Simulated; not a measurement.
A relaxation computed with an electronic-structure code, from input to last step.

```yaml
crystal:
  lattice:
    - [-2.7947329435, -2.7947329435, 3.6009140247]
    - [-2.7947329435, 2.7947329435, -3.6009140247]
    - [2.7947329435, -2.7947329435, -3.6009140247]
  atoms:
    - { symbol: Cu, position: [0.0, 0.0, 0.5] }
    - { symbol: Cu, position: [0.0, 0.5, 0.0] }
    - { symbol: Cu, position: [0.5, 0.0, 0.0] }
    - { symbol: Zn, position: [0.5, 0.5, 0.5] }
    - { symbol: Pt, position: [0.5, 1.0, 0.5] }
    - { symbol: Pt, position: [0.5, 0.5, 1.0] }
    - { symbol: Pt, position: [0.0, 0.0, 0.0] }
    - { symbol: Pt, position: [0.0, 0.5, 0.5] }
basis:
  ecutwfc: 420
kpoints:
  mp_grid: { grid: [10, 10, 10] }
hamiltonian:
  xc: pbe
scf:
  occupations: { method: gaussian, width: 0.1 }
output:
  forces: true
  stress: true
  eigenvalues: true
relax:
  adjacent_minimum: "off"
  f_tol: 0.015
  max_steps: 60
  cell: { stress_tol: 0.15 }
```

```bash
dft run input.yaml --threads 1 --pin off --max-ram 2560MiB --backend cpu --events-out ev --progress --plain --runs-dir out
```

Computed with DFT PBE, scalar-relativistic, plane waves, PAW.

Of 4 frames 3 are shown, positions in Å and forces in eV/Å; the SCF threshold varies from step to step. Steps run on the plane waves of an earlier cell, with a Pulay correction in the pressure. The basis is chosen afresh for the last frame, the zero of the energies, and at times for earlier ones too; energy and pressure step there, also at an unchanged geometry.

```xyz
8
Lattice="-2.7947 -2.7947 3.6009 -2.7947 2.7947 -3.6009 2.7947 -2.7947 -3.6009" Properties=species:S:1:pos:R:3:forces:R:3 pbc="T T T" step=1 free_energy_over_end_meV_per_atom=0.44 pressure_GPa=-0.14
Cu    1.3974   -1.3974   -1.8005    0.0000    0.0000    0.0000
Cu   -1.3974    1.3974   -1.8005    0.0000    0.0000    0.0000
Cu   -1.3974   -1.3974    1.8005    0.0000    0.0000    0.0000
Zn   -1.3974   -1.3974   -1.8005    0.0000    0.0000    0.0000
Pt   -2.7947    0.0000   -3.6009    0.0000    0.0000    0.0000
Pt    0.0000   -2.7947   -3.6009    0.0000    0.0000    0.0000
Pt    0.0000    0.0000    0.0000    0.0000    0.0000    0.0000
Pt    0.0000    0.0000   -3.6009    0.0000    0.0000    0.0000
8
Lattice="-2.8012 -2.8012 3.5819 -2.8012 2.8012 -3.5819 2.8012 -2.8012 -3.5819" Properties=species:S:1:pos:R:3:forces:R:3 pbc="T T T" step=2 free_energy_over_end_meV_per_atom=0.12 pressure_GPa=-0.09
Cu    1.4006   -1.4006   -1.7909    0.0000    0.0000    0.0000
Cu   -1.4006    1.4006   -1.7909    0.0000    0.0000    0.0000
Cu   -1.4006   -1.4006    1.7909    0.0000    0.0000    0.0000
Zn   -1.4006   -1.4006   -1.7909    0.0000    0.0000    0.0000
Pt   -2.8012    0.0000   -3.5819    0.0000    0.0000    0.0000
Pt    0.0000   -2.8012   -3.5819    0.0000    0.0000    0.0000
Pt    0.0000    0.0000    0.0000    0.0000    0.0000    0.0000
Pt    0.0000    0.0000   -3.5819    0.0000    0.0000    0.0000
8
Lattice="-2.8080 -2.8080 3.5596 -2.8080 2.8080 -3.5596 2.8080 -2.8080 -3.5596" Properties=species:S:1:pos:R:3:forces:R:3 pbc="T T T" step=4 free_energy_over_end_meV_per_atom=0.00 pressure_GPa=0.10
Cu    1.4040   -1.4040   -1.7798    0.0000    0.0000    0.0000
Cu   -1.4040    1.4040   -1.7798    0.0000    0.0000    0.0000
Cu   -1.4040   -1.4040    1.7798    0.0000    0.0000    0.0000
Zn   -1.4040   -1.4040   -1.7798    0.0000    0.0000    0.0000
Pt   -2.8080    0.0000   -3.5596    0.0000    0.0000    0.0000
Pt    0.0000   -2.8080   -3.5596    0.0000    0.0000    0.0000
Pt    0.0000    0.0000    0.0000    0.0000    0.0000    0.0000
Pt    0.0000    0.0000   -3.5596    0.0000    0.0000    0.0000
```

It took 3.7 min on 1 thread of Arm Neoverse V2, on a shared host, peak memory 0.91 GiB.

Spin–orbit coupling is left out, which can shift energies with elements as heavy as these.